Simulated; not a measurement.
Te₂W in space group P6_3/mmc (No. 194; Te on 4f, W on 2c) under volume change, LDA in a plane-wave PAW code, shape and atoms relaxed at each volume.

```csv
V (Å³/atom),E − E(relaxed) (meV/atom),P (GPa)
21.944,…,…
22.667,13.7,3.40
23.391,3.0,1.45
24.114,0.0,0.00
24.837,2.3,-0.94
25.561,7.8,-1.43
26.284,…,…
```

### Question
Complete the blanks.

### Answer

- 21.944, E − E(relaxed) (meV/atom): 34.8
- 21.944, P (GPa): 6.05
- 26.284, E − E(relaxed) (meV/atom): 14.7
- 26.284, P (GPa): -1.62

### Question
What does a third-order Birch–Murnaghan fit give for V₀, B₀ and B′?

### Answer
V₀ = 24.13 Å³/atom, B₀ = 36.8 GPa, B′ = 13.0.

The first step of the workflow began from a Materials Project structure, measured or hypothetical; the Crystallography Open Database copy checked does not list it. COD files the formula under space group No. 31, so this cell is another polymorph or a model. Whether it is the stable phase at ambient conditions was not checked. Symmetry was held in the LDA relaxation; whether a distortion lowers the energy is not shown. No spin polarisation was allowed. A crystal of weakly bound layers computed without a dispersion correction: the cell and the soft elastic constants depend strongly on that. Scalar-relativistic: spin–orbit coupling is off unless named, which matters more the heavier the elements.

Potentials: the later of the program's two PAW sets.
